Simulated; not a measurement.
(001) slab cut from the bulk of Hf$_{3}$N$_{2}$, 15 Å of vacuum:

```yaml
crystal:
  lattice:
    - [3.22553, 0.00000, 0.00000]
    - [-1.61276, 2.79339, 0.00000]
    - [0.00000, 0.00000, 25.37635]
  atoms:
    - { symbol: N, position: [0.33333, 0.66667, 0.29555] }
    - { symbol: Hf, position: [0.66667, 0.33333, 0.34640] }
    - { symbol: N, position: [0.00000, 0.00000, 0.39725] }
    - { symbol: Hf, position: [0.33333, 0.66667, 0.45019] }
    - { symbol: Hf, position: [0.66667, 0.33333, 0.54981] }
    - { symbol: N, position: [0.00000, 0.00000, 0.60275] }
    - { symbol: Hf, position: [0.33333, 0.66667, 0.65360] }
    - { symbol: N, position: [0.66667, 0.33333, 0.70445] }
```

Computed with an electronic-structure code, DFT PBE, scalar-relativistic, plane waves, PAW. Plane waves to 420 eV, a k mesh through Γ of 12×12×1 on the computed 8-atom cell and Gaussian smearing (0.10 eV); no spin polarisation. The cell repeats along c with a dipole correction in the vacuum.

This base run converges in 10 iterations with a largest force of 6.126 eV/Å and a work function of 8.13 eV on the top face.

One setting at a time is then changed, some of them on purpose to poor values; changes count from the base run, energies are extrapolated to zero smearing, atoms stay where they are, a change of functional drops any dispersion correction, and risky runs are capped at 50 to 100 iterations. The slab isn't stoichiometric (HfN).

Q: What happens with k mesh 1×1×1?

A: It converges in 22 iterations; ΔE (meV/atom) +1086.1, largest force (eV/Å) 12.277, largest change of a force (eV/Å) 6.151.

Q: What happens with k mesh 18×18×1?

A: It converges in 10 iterations; ΔE (meV/atom) +0.2, Δφ top (eV) 0.00, largest force (eV/Å) 6.124, largest change of a force (eV/Å) 0.006.

Q: What happens with vacuum of 5 Å?

A: It converges in 9 iterations; ΔE (meV/atom) +0.1, Δφ top (eV) -0.28, largest force (eV/Å) 6.133, largest change of a force (eV/Å) 0.007.

Q: What happens with no preconditioner, β = 0.7?

A: It converges in 19 iterations; ΔE (meV/atom) 0.0, Δφ top (eV) 0.00, largest force (eV/Å) 6.126, largest change of a force (eV/Å) 0.000.

Q: What happens with field of 0.1 V/Å along c?

A: It converges in 12 iterations; ΔE (meV/atom) -0.4, largest force (eV/Å) 6.129, largest change of a force (eV/Å) 0.006.

Spin-orbit coupling is left out, which matters for the bands of heavy elements. 

Cost: 10 runs of about 2.8 core-minutes in all, on AMD EPYC 9R45 (Zen 5) (shared hosts).